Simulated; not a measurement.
Input file for the program:

Input:
```yaml
crystal:
  lattice:
    - [0.0, 2.9528577968, 2.9528577968]
    - [2.9528577968, 0.0, 2.9528577968]
    - [2.9528577968, 2.9528577968, 0.0]
  atoms:
    - { symbol: Te, position: [0.0, 0.0, 0.0] }
    - { symbol: Mg, position: [0.5, 0.5, 0.5] }
kpoints:
  mp_grid: { grid: [8, 8, 8] }
  band_path:
    path:
      - [[0.0, 0.0, 0.0], [0.5, 0.0, 0.5], [0.625, 0.25, 0.625]]  # Γ-X-U
      - [[0.375, 0.375, 0.75], [0.0, 0.0, 0.0], [0.5, 0.5, 0.5], [0.5, 0.25, 0.75], [0.5, 0.0, 0.5]]  # K-Γ-L-W-X
      - [VBM, CBM]
    npoints: 18
basis: { xc_grid: 2 }
hamiltonian:
  xc: pbesol
  pseudopotentials: { kind: paw }
scf:
  n_extra_bands: 8
  convergence: { dr2_threshold: 0.0000000001 }
  occupations: { method: fixed }
checkpoint: { write: static.run }
output:
  forces: true
  stress: true
  eigenvalues: true
  cutoff_correction: 700 eV
  dos:
    e_range: [-15.0, 12.0]
    de: 0.05
    nscf_kmesh: { grid: [12, 12, 12] }
    projected: { site_lists: { cell: [Mg, Te] } }
```

Output (shortened):

```
Pseudopotential: Te, paw, valence charge 16
Pseudopotential: Mg, paw, valence charge 10
Functional definition: PBEsol
Crystal: 2 atoms, lattice volume = 51.494 Å³
Basis set: ecut = 420 eV, 965 PW (Γ), exchange–correlation on 60×60×60 points (8 copies of the dense FFT grid, shifted against one another)
Bands: 21, of which v1, the nominal top of the filled ones, is band 13 counted from 1 (12 counted from 0)
Symmetry: 48 space group operations
Space group: Fm-3m (ITA 225), of the structure as read, at distance tolerance 3.7e-5 Å
k-points: 29 of 512
SCF iter   1: F=—  HF=-8815.224222 eV  |F-HF|=—  |Δ(HF+E_count)|=         —  Δρ=2.50e-3  dr2=3.95e-3  ethr=1.77e-3  ⟨swp⟩=4.9  Hψ=2515  notcnv=0  defer=162
preconditioner: auto → none
SCF iter   2: F=—  HF=-8815.221457 eV  |F-HF|=—  |Δ(HF+E_count)|=   2.76e-3  Δρ=1.16e-3  dr2=5.88e-4  ethr=1.52e-5  ⟨swp⟩=2.1  Hψ=1162  notcnv=0  defer=169
SCF iter   3: F=—  HF=-8815.221535 eV  |F-HF|=—  |Δ(HF+E_count)|=   7.78e-5  Δρ=2.88e-4  dr2=4.11e-5  ethr=2.26e-6  ⟨swp⟩=2.0  Hψ=980  notcnv=0  defer=169
SCF iter   4: F=—  HF=-8815.221537 eV  |F-HF|=—  |Δ(HF+E_count)|=   1.46e-6  Δρ=1.95e-4  dr2=2.32e-5  ethr=1.58e-7  ⟨swp⟩=2.0  Hψ=942  notcnv=0  defer=168
SCF iter   5: F=—  HF=-8815.221525 eV  |F-HF|=—  |Δ(HF+E_count)|=   1.12e-5  Δρ=9.89e-5  dr2=5.11e-6  ethr=8.93e-8  ⟨swp⟩=2.2  Hψ=779  notcnv=0  defer=71
SCF iter   6: F=—  HF=-8815.221522 eV  |F-HF|=—  |Δ(HF+E_count)|=   3.53e-6  Δρ=3.31e-5  dr2=6.45e-7  ethr=1.96e-8  ⟨swp⟩=2.1  Hψ=849  notcnv=0  defer=69
SCF iter   7: F=—  HF=-8815.221521 eV  |F-HF|=—  |Δ(HF+E_count)|=   5.71e-7  Δρ=3.88e-6  dr2=8.63e-9  ethr=2.48e-9  ⟨swp⟩=2.0  Hψ=889  notcnv=0  defer=69
SCF iter   8: F=—  HF=-8815.221521 eV  |F-HF|=—  |Δ(HF+E_count)|=   7.23e-9  Δρ=5.49e-7  dr2=1.59e-10  ethr=3.32e-11  ⟨swp⟩=2.2  Hψ=905  notcnv=0  defer=69
SCF iter   9: F=-8815.221521 eV  HF=-8815.221521 eV  |F-HF|=1.82e-12  |Δ(HF+E_count)|=  1.44e-10  Δρ=6.35e-8  dr2=3.03e-12  ethr=1.00e-12  ⟨swp⟩=10.7  Hψ=3074  notcnv=0
SCF 1 converged in 9 iterations: F = -8815.221521 eV  dr2 = 3.03e-12
NSCF: frozen V_eff on 16 k-points
NSCF: frozen V_eff on 16 k-points
NSCF: frozen V_eff on 16 k-points
NSCF: frozen V_eff on 12 k-points
NSCF: frozen V_eff on 5 k-points
NSCF: frozen V_eff on 11 k-points
NSCF: frozen V_eff on 11 k-points
NSCF: frozen V_eff on 9 k-points
NSCF: frozen V_eff on 7 k-points
NSCF: frozen V_eff on 2 k-points
NSCF: frozen V_eff on 6 k-points
NSCF: frozen V_eff on 4 k-points
NSCF: frozen V_eff on 2 k-points
NSCF: frozen V_eff on 6 k-points
NSCF: frozen V_eff on 4 k-points
NSCF: frozen V_eff on 1 k-points
NSCF: frozen V_eff on 129 k-points
NSCF: frozen V_eff on 72 k-points
SCF converged after 9 iterations
Free energy (F): -8815.221521 eV
Harris-Foulkes:  -8815.221521 eV  (|F-HF|=1.82e-12)
Internal energy: -8815.221521 eV  (E = F + TS)
E sigma→0 (E₀):  -8815.221521 eV
Estimated correction to a cutoff of 700 eV: -0.001164 eV
Fermi energy:    7.850589 eV
--- Per-component energies (eV) ---
  E_band       = -594.591284
  E_kinetic    = 257.966896
  E_local      = -2765.204027  (includes V_loc(G=0)·N_el)
  E_nonlocal   = -211.296867
  E_hartree    = 1337.820544
  E_xc         = -152.831264
  E_vxc        = -142.457740  (∫ρ·V_xc dr)
  E_paw        = -4867.108793  (= ΣΔE_a)
  E_vpaw       = -409.240521  (= ΣTr[D̂ρ^β])
  E_aug_tail   = -0.000208  (compensation charges beyond the density's cutoff)
  E_ewald      = -2415.001479
  E_core_change = 0.433677  (= ΣΔE_core)
  E_smearing   =  0.000000  (= −TS)
  E_closure    = 0.000000  (closes the sum)
  Σ components = -8815.221521   (vs F -8815.221521, Δ=0.00e0)
  [band-id]    e_kinetic+e_local+e_nonlocal+2·e_hartree+e_vxc+e_vpaw+e_augmentation_tail = -594.591379   (vs E_band -594.591284, Δ=-9.46e-5)
--- Forces (eV/Å), atoms counted from 1 ---
  atom   1  Te     0.00000000     0.00000000     0.00000000
  atom   2  Mg     0.00000000     0.00000000     0.00000000
  max |Σ_I F_I| component: 0.0 eV/Å
--- Stress (GPa, compression-positive) ---
       -0.000037       0.000000       0.000000
        0.000000      -0.000037       0.000000
        0.000000       0.000000      -0.000037
  P = ⅓ Tr σ =  0.0000 GPa ( 0.000 kbar)
--- Band table (eV; the first three rows and the last of 29) ---
  k-point 0: bands = ["-67.8313", "-34.7709", "-34.7709", "-34.7709", "-27.8545", "-27.8545", "-27.8419", "-27.8419", "-27.8419", "-3.7238", "7.8506", "7.8506", "7.8506", "10.0976", "13.8243", "13.8243", "13.8243", "16.1870", "16.1870", "16.2411", "16.2411"]
  k-point 1: bands = ["-67.8313", "-34.7711", "-34.7710", "-34.7710", "-27.8544", "-27.8544", "-27.8418", "-27.8417", "-27.8417", "-3.5901", "6.6086", "7.7547", "7.7547", "10.9797", "13.6479", "14.0021", "14.0021", "14.8529", "14.8529", "15.8227", "17.6151"]
  k-point 2: bands = ["-67.8312", "-34.7715", "-34.7711", "-34.7711", "-27.8542", "-27.8542", "-27.8415", "-27.8411", "-27.8411", "-3.2248", "4.8251", "7.5514", "7.5514", "11.2714", "13.2347", "13.2347", "14.4305", "15.2912", "15.5806", "15.5806", "20.3150"]
  k-point 28: bands = ["-67.8312", "-34.7717", "-34.7717", "-34.7715", "-27.8550", "-27.8534", "-27.8408", "-27.8408", "-27.8388", "-2.1436", "4.5086", "4.5086", "5.0391", "11.1750", "13.1563", "14.2212", "14.2212", "18.8728", "18.8728", "20.8017", "22.2837"]
```

Cost: roughly 12 core-seconds on shared cores.

A made-up cell: these elements were put on the sites of a structure type; the Crystallography Open Database copy checked does not list it. COD files the formula under space group No. 186, so this cell is another polymorph or a model. Whether it is the stable phase at ambient conditions was not checked. The PBEsol relaxation kept the symmetry of its start; its stability against distortions is not shown here. Spin–orbit coupling is left out wherever it is not named.

Potentials: the later of the program's two PAW sets.

The program is a plane-wave DFT code.
